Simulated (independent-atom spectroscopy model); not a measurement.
# Simulated characterisation of Ca₂Ni₇

Density 6.331 g/cm³ (from a DFT-relaxed cell); formula mass 491 g/mol; mass fractions Ca 16.3 %, Ni 83.7 %.

**Microprobe k-ratios.** Simulated microprobe data: single-scattering Monte Carlo (8000 tracks, Dirac elastic cross sections, Joy-Luo stopping), k-ratios against notional pure-element standards, absorption on the way out, no fluorescence or Coster-Kronig feeding. H to Be give no line.

Beam 25 keV at normal incidence, take-off angle 40°.

```
 line  mass share (%)  k-ratio  k / mass fraction  escaping fraction  mean depth (nm)
Ca Kα            16.3    0.151               0.92               0.81              600
Ni Kα            83.7    0.810               0.97               0.96              520
```

**Electron backscattering and penetration.** Monte Carlo simulation with 6000 electron tracks, free-atom Dirac elastic cross sections and the Joy-Luo stopping power; no straggling, secondaries or channelling.

Beam tilt 0° from the normal.

```
beam (keV)  backscatter coefficient  mean exit energy / beam energy  depth holding 99 % of tracks (nm)  median deposition depth (nm)  radius holding 90 % of exits (nm)
         2                     0.30                            0.68                                 37                            11                                 18
         3                     0.30                            0.68                                 66                            21                                 33
        30                     0.28                            0.68                               2700                           870                               1600
```

Of two timed runs behind this (inputs of 18 atoms), the shorter took 1.2 s of wall time and the longer 1.4 s, on one thread of Intel Xeon at 2.6 GHz (Ice Lake). The hosts were shared with other jobs.
